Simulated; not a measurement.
# InSe at a changed volume: ¹¹³In nuclear quadrupole resonance

Cell: a structure deposited in the COD, relaxed with PBE at fixed cell and then changed (volume scaled by 0.96, ions relaxed).

Space group P6_3/mmc (No. 194); a = 3.9953, c = 16.7012 Å, γ = 120.00°.

| site | Wyckoff | site symmetry | x | y | z |
| --- | --- | --- | --- | --- | --- |
| In | 4f | 3m. | 0.3333 | 0.6667 | 0.1666 |
| Se | 4f | 3m. | 0.3333 | 0.6667 | 0.5887 |

One atom of each set is listed.

Method: Kohn–Sham DFT, PBE, plane waves and PAW, scalar-relativistic, 420 eV cutoff, Γ-centred 13×13×3 k-points, Fermi–Dirac smearing 0.05 eV.

¹¹³In: I = 9/2, Q = 761.0 mb (year-2017 value). Static lattice, zero field.

**Question.** At which frequencies do the ¹¹³In NQR lines lie?

**Answer.** For I = 9/2 and η = 0 the lines are |C_Q|/24 times 1, 2, 3 and 4; η shifts the lowest up most.

| site | atoms | V_zz (10²¹ V/m²) | C_Q (MHz) | η | line frequencies (MHz) |
| --- | --- | --- | --- | --- | --- |
| In | 4 | -11.18 | -206 | 0.00 | 8.57, 17.1, 25.7, 34.3 |

**Question.** And for ¹¹⁵In (I = 9/2, Q = 772.0 mb) on In?

**Answer.** C_Q scales with Q to -209 MHz, with lines at 8.70, 17.4, 26.1, 34.8 MHz.

An axis of threefold or higher order runs through In, so V_zz lies along it and η is zero.

Without spin–orbit coupling (the program notes it for In) the gradients can shift by some per cent, and by up to a factor of two, as the program warns. With a gap of 0.5 eV on this mesh, the gradients can still move by some per cent as the k-mesh gets denser.

Time and hardware: the run behind this (8 atoms in its input) took 81 s of wall time on one thread of Intel Xeon 6975P-C (Granite Rapids), with a peak memory of 0.89 GiB. The command was `dft run input.yaml --threads 1 --pin off --max-ram 3072MiB --backend cpu --events-out ev --progress --plain --runs-dir out`. The host was shared with other jobs. The program was a development build.
